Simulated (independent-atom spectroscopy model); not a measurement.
Calculated thin-foil intensities (RBEB ionisation, xraylib yields and rates) for an ideal detector. Only a fixed set of main lines is modelled (Kα, Kβ; from Sc Lℓ, Lη, Lα, Lβ1-4,6,15, Lγ1-3; from Gd Mα and Mβ, which are rough), and Siegbahn partners within 80 eV are merged at their weighted mean. Lines under 0.5 % are left out. Conditions: 80 keV beam, spectrum up to 20 keV.

Problem. Every element of the compound shows at least one peak. Which elements are present, and in what ratio?

```tsv
energy (keV)	relative intensity
0.811	1.6
0.930	25.1
0.949	6.4
1.022	1.3
1.204	4.5
1.245	1.7
1.291	33.0
1.328	12.5
1.379	100.0
1.419	42.7
1.482	1.0
1.490	5.8
1.694	25.6
1.752	10.9
1.823	1.5
5.743	1.7
6.491	40.3
7.204	3.3
7.248	17.4
7.370	4.6
7.636	6.8
8.041	19.5
8.426	3.1
8.737	1.9
8.905	2.6
11.208	58.3
12.494	8.7
13.375	11.7
14.958	1.8
```

In this model the signal per atom, relative to the largest, is 0.980 for the peak at 0.930, 0.977 for the peak at 1.379, 0.787 for the peak at 6.491, 1.00 for the peak at 1.694.

Solution. RbDy₂CuSe₄. Assignments: 0.811 Cu Lℓ, 0.930 Cu Lα1,2, 0.949 Cu Lβ1, 1.022 Cu Lβ3,4, 1.204 Se Lℓ, 1.245 Se Lη, 1.291 Dy Mα1,2, 1.328 Dy Mβ, 1.379 Se Lα1,2, 1.419 Se Lβ1, 1.482 Rb Lℓ, 1.490 Se Lβ3,4, 1.694 Rb Lα1,2, 1.752 Rb Lβ1, 1.823 Rb Lβ3,4, 5.743 Dy Lℓ, 6.491 Dy Lα1,2, 7.204 Dy Lβ4, 7.248 Dy Lβ1, 7.370 Dy Lβ3, 7.636 Dy Lβ2,15, 8.041 Cu Kα1,2, 8.426 Dy Lγ1, 8.737 Dy Lγ2,3, 8.905 Cu Kβ1,3, 11.208 Se Kα1,2, 12.494 Se Kβ1,3, 13.375 Rb Kα1,2, 14.958 Rb Kβ1,3. Intensity over signal per atom gives Cu 25.1/0.980 ≈ 26, Se 100.0/0.977 ≈ 100, Dy 40.3/0.787 ≈ 51, Rb 25.6/1.00 ≈ 26, in the ratio 1 : 4 : 2 : 1.
